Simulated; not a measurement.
MgO:
```
MgO
1.0
    5.51074     0.00000     0.00000
    0.00000     5.51074     0.00000
    0.00000     0.00000     3.27642
Mg O
4 4
Direct
  0.32053   0.67947   0.00000
  0.67947   0.32053   0.00000
  0.82053   0.82053   0.50000
  0.17947   0.17947   0.50000
  0.31657   0.31657   0.00000
  0.68343   0.68343   0.00000
  0.18343   0.81657   0.50000
  0.81657   0.18343   0.50000
```

This is the PBEsol-relaxed structure. x, y and z are the axes in which the lattice vectors are written.

Task: All from plane-wave PAW PBEsol, unless another level is named. Give the Poisson's ratio.

Result: 0.35.

Task: What about the elastic constants (relaxed ions, GPa)?

Result: C11 = 122, C12 = 96.0, C13 = 95.8, C33 = 205, C44 = 44.4, C66 = 67.1.

Space group P4_2/mnm. The start of the workflow was typed in or built on a structure type; neither database checked (COD, Materials Project) lists it. It is not the phase usual at ambient conditions (space group No. 225). Symmetry was held in the PBEsol relaxation; whether a distortion lowers the energy is not shown.

Potentials: the earlier of the program's two PAW sets. The files were generated under PBE; for other functionals the program regenerates the frozen cores, and for LDA and PBEsol the local potential too.
